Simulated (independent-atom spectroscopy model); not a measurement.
Calculated for a thin film: kinematic factor at the mean atomic weight, Rutherford cross section in the laboratory frame with L'Ecuyer screening, area = atoms × cross section. Energy loss, isotope splitting and nuclear resonances are left out, resolution is ideal, and atoms about as light as the ion give no peak. Conditions: 2 MeV ⁴He ions, scattering angle 150°.

Q: Every element of the compound shows at least one peak. Which elements are present, and in what ratio?

| energy (keV) | relative intensity |
| --- | --- |
| 467 | 9.8 |
| 547 | 14.9 |
| 1376 | 100.0 |

In this model the signal per atom, relative to the largest, is 0.0492 for the peak at 467, 0.0747 for the peak at 547, 1.00 for the peak at 1376.

A: CaB₂C₂. Assignments: 467 B, 547 C, 1376 Ca. Intensity over signal per atom gives B 9.8/0.0492 ≈ 200, C 14.9/0.0747 ≈ 200, Ca 100.0/1.00 ≈ 100, in the ratio 2 : 2 : 1.
